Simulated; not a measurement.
TePd:
```
TePd
1.0
    3.39232     0.00000     0.00000
    0.00000     3.39232     0.00000
    0.00000     0.00000     3.39232
Pd Te
1 1
Direct
  0.00000   0.00000   0.00000
  0.50000   0.50000   0.50000
```

Relaxed with PBEsol. Special points in fractions of this cell's reciprocal vectors: Γ (0.000, 0.000, 0.000); X (0.000, 0.500, 0.000); M (0.500, 0.500, 0.000); R (0.500, 0.500, 0.500).

Task: List the band energies nearest the Fermi level at these points for PBEsol in a plane-wave PAW code.

Result: In eV from the Fermi level; about four levels below and three above (degenerate sets whole), none deeper than 8.9 eV; points with the same levels are listed once.

| k | below | above |
|---|---|---|
| Γ | -2.66 -2.66 -2.66 -1.03 -1.03 -1.03 | 2.38 6.50 6.50 |
| X | -4.01 -4.01 -3.82 -2.61 -1.87 | 2.33 2.33 5.19 |
| M | -3.18 -3.18 -2.12 -2.01 | 0.55 1.26 8.53 8.53 |
| R | -6.43 -6.43 -6.43 -1.97 -1.97 | 0.58 0.58 0.58 |

Space group Pm-3m (CsCl type). A made-up cell: these elements were put on the sites of a structure type; neither database checked (COD, Materials Project) lists it. COD files the formula under space group No. 194, so this cell is another polymorph or a model. Its standing as an ambient phase is unchecked. The cell was relaxed with PBEsol under the symmetry of its start; of distortions, only those at the zone centre were tested. The run is not spin-polarised. Spin–orbit coupling is left out wherever it is not named.

Potentials: the earlier of the program's two PAW sets. The files were generated under PBE; for other functionals the program regenerates the frozen cores, and for LDA and PBEsol the local potential too.
